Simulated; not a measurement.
hypothetical ZnCu2GeS4 (kesterite type, space group I-4)

```
ZnCu2GeS4
1.0
   -2.67989     2.67989     5.32512
    2.67989    -2.67989     5.32512
    2.67989     2.67989    -5.32512
Cu Zn Ge S
2 1 1 4
Direct
  0.00000   0.00000   0.00000
  0.75000   0.25000   0.50000
  0.25000   0.75000   0.50000
  0.50000   0.50000   0.00000
  0.62882   0.61986   0.49515
  0.12470   0.13367   0.50485
  0.38014   0.87530   0.00897
  0.86633   0.37118   0.99103
```

The slice is a (001) plane (indices of the conventional cell) through the point (0.000, 0.000, 0.000) (fractional), spanned by u = [101] and v = [011] in vectors of this cell: u (5.36 Å) and v (5.36 Å, at 90° to u). It covers one period; positions are fractions (u, v).

Level of theory: PBE (plane waves to 420 eV, PAW, scalar-relativistic). k mesh 9×9×9. Near the nuclei the fields are pseudised (PAW); where an atom keeps semicore shells as valence, they peak there. ZnCu2GeS4 is run without spin polarisation. ZnCu2GeS4 was placed on the kesterite prototype; in this space group it isn't among the measured cells at hand, so it is a hypothetical phase, unless it forms under other conditions. ZnCu2GeS4 was relaxed with its symmetry unable to fall.

Around which element is the density of the highest valence band (whole band, smooth part) largest on this plane?

Cu. Mean over a disc round each atom, of radius 0.45 times the shortest bond: Cu 0.029, Ge 0.003 e/Å³.

Around which element is the density of the lowest conduction band (whole band as if filled, smooth part) largest on this plane?

Ge. Mean over a disc round each atom, of radius 0.45 times the shortest bond: Ge 0.092, Cu 0.007 e/Å³.

Sketch the density of the highest valence band (whole band, smooth part) on this plane as a map.


| v \ u | 0.00 | 0.10 | 0.20 | 0.30 | 0.40 | 0.50 | 0.60 | 0.70 | 0.80 | 0.90 |
|---|---|---|---|---|---|---|---|---|---|---|
| 0.90 | 0.009 | 0.065 | 0.004 | 0.002 | 0.001 | 0.001 | 0.002 | 0.003 | 0.006 | 0.065 |
| 0.75 | 0.001 | 0.003 | 0.006 | 0.005 | 0.002 | 0.002 | 0.005 | 0.007 | 0.005 | 0.002 |
| 0.60 | 0.000 | 0.002 | 0.004 | 0.005 | 0.004 | 0.003 | 0.004 | 0.003 | 0.002 | 0.001 |
| 0.45 | 0.000 | 0.001 | 0.001 | 0.002 | 0.003 | 0.001 | 0.003 | 0.004 | 0.003 | 0.001 |
| 0.30 | 0.001 | 0.002 | 0.004 | 0.006 | 0.005 | 0.003 | 0.003 | 0.006 | 0.006 | 0.003 |
| 0.15 | 0.007 | 0.020 | 0.004 | 0.004 | 0.003 | 0.001 | 0.001 | 0.003 | 0.004 | 0.024 |
| 0.00 | 0.000 | 0.009 | 0.003 | 0.001 | 0.000 | 0.000 | 0.000 | 0.001 | 0.003 | 0.009 |

Values: density of the highest valence band (whole band, smooth part) in e/Å³.
